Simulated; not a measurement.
TeO2:
```cif
data_O8Te4
_chemical_formula_sum 'Te4 O8'
_space_group_name_H-M_alt 'P 1'
_space_group_IT_number 1
_cell_length_a 4.29518
_cell_length_b 4.94037
_cell_length_c 8.56497
_cell_angle_alpha 90.000
_cell_angle_beta 90.000
_cell_angle_gamma 90.000
loop_
_space_group_symop_operation_xyz
  'x, y, z'
loop_
_atom_site_label
_atom_site_type_symbol
_atom_site_fract_x
_atom_site_fract_y
_atom_site_fract_z
_atom_site_occupancy
Te1 Te 0.36278 0.02828 0.60159 1
Te2 Te 0.13722 0.97172 0.10159 1
Te3 Te 0.86278 0.47172 0.39841 1
Te4 Te 0.63722 0.52828 0.89841 1
O1 O 0.77801 0.14046 0.54006 1
O2 O 0.72199 0.85954 0.04006 1
O3 O 0.27801 0.35954 0.45994 1
O4 O 0.22199 0.64046 0.95994 1
O5 O 0.18055 0.77099 0.28528 1
O6 O 0.31945 0.22901 0.78528 1
O7 O 0.68055 0.72901 0.71472 1
O8 O 0.81945 0.27099 0.21472 1
```

This is the PBEsol-relaxed structure.

Task: All from DFT-PBEsol with PAW potentials, unless another level is named. Estimate the band gap.

Result: 2.92 eV (indirect).

Task: Give the HSE06 gap on the PBEsol cell.

Result: 4.12 eV.

Task: What about the formation energy from the elements (no fitted shifts)?

Result: -1.01 eV/atom.

Task: Next, the gap with spin–orbit coupling?

Result: 2.79 eV.

Space group P2_12_12_1. The workflow started from a Materials Project entry (that database holds measured and hypothetical structures alike); the Crystallography Open Database files this formula in space group No. 19, but the cells were not matched. Its standing as an ambient phase is unchecked. Symmetry was held in the PBEsol relaxation; its stability against distortions is not shown here. The references are the lowest solids computed at this level, not always the standard phases (solids in place of the gases). Scalar-relativistic: spin–orbit coupling is off unless named, which matters more the heavier the elements.

Potentials: the earlier of the program's two PAW sets. The files were generated under PBE; for other functionals the program regenerates the frozen cores, and for LDA and PBEsol the local potential too.
